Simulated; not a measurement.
## TaAl2N3: balancing the decomposition

These are results of DFT PBE, scalar-relativistic, plane waves, PAW, not measurements. All cells share a 420 eV cutoff and Γ-centred k meshes spaced at most about 0.3 Å⁻¹ (about 0.25 or finer for metals, 2π included). No spin polarisation.

Formation energies are uncorrected and refer to the elements' standard structures at the same level (N₂ as a molecule).

Temperature and zero-point effects are left out. Spin–orbit coupling, which can matter for Ta, is left out.

A trial structure of TaAl2N3 (reached from: Ta and Al ordered on rock salt sites; relaxed: space group I4/mmm (No. 139), a = 2.977 Å, c = 12.918 Å) has a formation energy of -0.860 eV/atom. At its composition the lowest mixture among the elements and 11 reference phases computed alike (others may be missing) consists of these:

```tsv
phase	source	ΔE_f (eV/atom)
AlN (P6_3mc)	COD	-1.368
TaN (P-62m)	Materials Project	-1.164
```

Problem. Write the balanced decomposition and find its energy per atom, per formula unit and per mole of formula units.

Solution. Balancing Ta, Al and N gives TaAl2N3 → 2 AlN + TaN. The left side holds 6 atoms, and the products take 4/6 (AlN) and 2/6 (TaN) of them. The mixture therefore lies at 4/6 × (-1.368) + 2/6 × (-1.164) = -1.300 eV/atom. The reaction energy is -1.300 − (-0.860) = -0.440 eV/atom. Times 6 atoms that is -2.640 eV per TaAl2N3, and times 96.485 it is -255 kJ per mole of TaAl2N3. Decomposition is downhill, so the trial structure is unstable against this mixture.
